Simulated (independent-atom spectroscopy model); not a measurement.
Simulated: angle-resolved photoelectron peak ratio of a uniform film on a substrate, with effective attenuation lengths from TPP-2M inelastic mean free paths (nominal band gaps) corrected for elastic scattering by the single-scattering albedo, Dirac-Hartree-Slater cross sections, magic-angle geometry in the dipole approximation. Angles are from the surface normal. Film TiSi₂ (3.68 g/cm³) on GaN (6.15 g/cm³), photon energy 1486.7 eV, peaks Ti 2p3/2 (film) and Ga 2p3/2 (substrate).

Attenuation lengths: 1.91 nm for the film peak in the film, 0.813 nm for the substrate peak in the film and 0.707 nm in the substrate.

Q: The model is R = R∞·[1 − exp(−d/(L_f cos θ))]/exp(−d/(L_s cos θ)), with L_f and L_s the lengths of the film and substrate peaks in the film, and R∞ = 0.3106 the ratio of the two bulk signals. How thick is the film?

```tsv
emission angle (°)	film/substrate ratio
0	0.272
10	0.280
20	0.304
30	0.354
40	0.449
45	0.530
50	0.650
55	0.843
```

A: d = 0.78 nm. At normal emission 1 − exp(−d/L_f) = 0.336 and exp(−d/L_s) = 0.383, which gives R ≈ 0.272.
